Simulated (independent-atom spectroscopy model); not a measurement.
# Angle-resolved photoemission from 0.34 nm W on SrTiO₃

Model calculation of the angle-resolved photoelectron peak ratio of a uniform film on a substrate, with effective attenuation lengths from TPP-2M inelastic mean free paths (nominal band gaps) corrected for elastic scattering by the single-scattering albedo, Dirac-Hartree-Slater cross sections, magic-angle geometry in the dipole approximation. Angles are from the surface normal. Film W (19.04 g/cm³) on SrTiO₃ (5.12 g/cm³), photon energy 1253.6 eV, peaks W 4d5/2 (film) and O 1s (substrate).

Attenuation lengths: 1.09 nm for the film peak in the film, 0.856 nm for the substrate peak in the film and 1.25 nm in the substrate.

The ratio is R = R∞·[1 − exp(−d/(L_f cos θ))]/exp(−d/(L_s cos θ)), with L_f and L_s the first two lengths and R∞ = 3.024 the ratio of the bulk signals, which holds the third.

| emission angle (°) | film/substrate ratio |
| --- | --- |
| 0 | 1.21 |
| 10 | 1.23 |
| 20 | 1.31 |
| 30 | 1.45 |
| 40 | 1.70 |
| 45 | 1.90 |
| 50 | 2.16 |
| 55 | 2.54 |
